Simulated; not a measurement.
# Cu3N (ReO3 type, space group Pm-3m), frozen-phonon scan

Cu3N (ReO3 type, space group Pm-3m)

```yaml
crystal:
  lattice:
    - [7.65373, 0.00000, 0.00000]
    - [3.82686, 3.82686, 0.00000]
    - [3.82686, 0.00000, 3.82686]
  atoms:
    - { symbol: N, position: [0.00000, 0.00000, 0.00000] }
    - { symbol: N, position: [0.50000, 0.00000, 0.00000] }
    - { symbol: Cu, position: [0.25000, 0.00000, 0.00000] }
    - { symbol: Cu, position: [0.75000, 0.00000, 0.00000] }
    - { symbol: Cu, position: [0.75000, 0.00000, 0.50000] }
    - { symbol: Cu, position: [0.25000, 0.00000, 0.50000] }
    - { symbol: Cu, position: [0.75000, 0.50000, 0.00000] }
    - { symbol: Cu, position: [0.25000, 0.50000, 0.00000] }
```

The atoms are displaced by Q × the pattern below (from a DFPT mode at R = (0.5, 0.5, 0.5), largest move 1; Q in Å), at fixed cell. (q is in reciprocal vectors of the primitive cell; the cell shown is doubled to hold the pattern.)

```
atom       x       y       z
----  ------  ------  ------
Cu3    1.000   0.000   0.000
Cu4   -1.000   0.000   0.000
Cu5    0.000   0.000   1.000
Cu6    0.000   0.000  -1.000
Cu7    0.000   1.000   0.000
Cu8    0.000  -1.000   0.000
```

Atoms not listed stay in place.

All values below come from PBE (plane waves to 420 eV, PAW, scalar-relativistic). k mesh 9×9×9 (Γ-centred), Fermi-Dirac smearing 0.05 eV. E stands for the smeared free energy. Stress and pressure are positive under compression. Cu3N is run without spin polarisation. Cu3N was relaxed with its symmetry unable to fall. The zero of ΔE is the undisplaced structure.

| Q (Å) | ΔE (meV/cell) | P (GPa) | −dE/dQ from forces (eV/Å) |
|---|---|---|---|
| -0.280 | 7613 | 32.2 | 64.740 |
| -0.233 | 4985 | 21.7 | 48.503 |
| -0.187 | 3038 | 13.5 | 35.410 |
| -0.140 | 1644 | 7.4 | 24.656 |
| -0.093 | 710 | 3.3 | 15.563 |
| -0.047 | 175 | 0.8 | 7.527 |
| 0.000 | 0 | 0.0 | 0.000 |
| 0.047 | 175 | 0.8 | -7.527 |
| 0.093 | 710 | 3.3 | -15.563 |
| 0.140 | 1644 | 7.4 | -24.656 |
| 0.187 | 3038 | 13.5 | -35.410 |
| 0.233 | 4985 | 21.7 | -48.503 |
| 0.280 | 7613 | 32.2 | -64.740 |

Derived quantities:

The energy at Q = 0.280 Å is 7613 meV/cell. Space group of the distorted cell: Fm-3m (No. 225), lowered from Pm-3m. Symmetry of the curve: even: the same for both signs. Shape of the curve: a single well with its minimum at or next to zero displacement. Harmonic wavenumber from the curvature (finite differences): 337 cm⁻¹.

(For displaced atoms, the force is minus the slope of the energy, and its curvature is a force constant, which sets phonon frequencies.)
